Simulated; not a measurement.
ThSi2Pd2, a database entry at a rescaled volume

```xyz
5
Lattice="0.0000 4.2203 0.0000 4.2203 0.0000 0.0000 2.1102 2.1102 -4.9995" Properties=species:S:1:pos:R:3 pbc="T T T"
Pd    2.1102    4.2203   -2.4997
Pd    4.2203    2.1102   -2.4997
Si    2.1102    2.1102   -1.2499
Si    4.2203    4.2203   -3.7496
Th    0.0000    0.0000    0.0000
```

The numbers come from plane-wave PAW DFT: r2SCAN, no spin polarisation, 500 eV, 7×7×7 Γ-centred k points, gaussian occupations (width 0.0361 eV). Nothing was relaxed.

Question: Give the Bader charges.

Answer: Bader charges in e: Th +1.89, Si -0.07, Pd -0.87. In the mean Th gives up most and Pd takes most.

Question: Is it stable against the elements?

Answer: -0.95 eV an atom against the elements' usual phases (free molecules for gases, crystals otherwise, with no correction for O₂ or N₂), so it is bound against them; other compounds may still compete. Relaxing would lower it.

Question: What does the stress say?

Answer: The pressure is 1.4 GPa (compression positive), so with the atoms held at these fractions the cell would first expand; the forces are large, so a full relaxation may end otherwise. The principal stresses -0.6, 2.4, 2.4 GPa differ, so its shape would change too.

Question: Metal or insulator?

Answer: It is a metal, with about 2.3 states/eV a cell as the mean within 0.25 eV of the Fermi level, mostly Si p (27 %), Th d (26 %) and Pd d (25 %).

Question: Where is the largest force?

Answer: The largest is on Si3 (and as large on other atoms): 0.91 eV/Å, components (0.00, 0.00, 0.91). It makes 121° with the line to a nearest neighbour, Pd1 at 2.45 Å.

Origin: a database entry at a rescaled volume.

Time and hardware: the run behind this (5 atoms in its input) took 49 s of wall time on one thread (processor not recorded). The program was a development build.
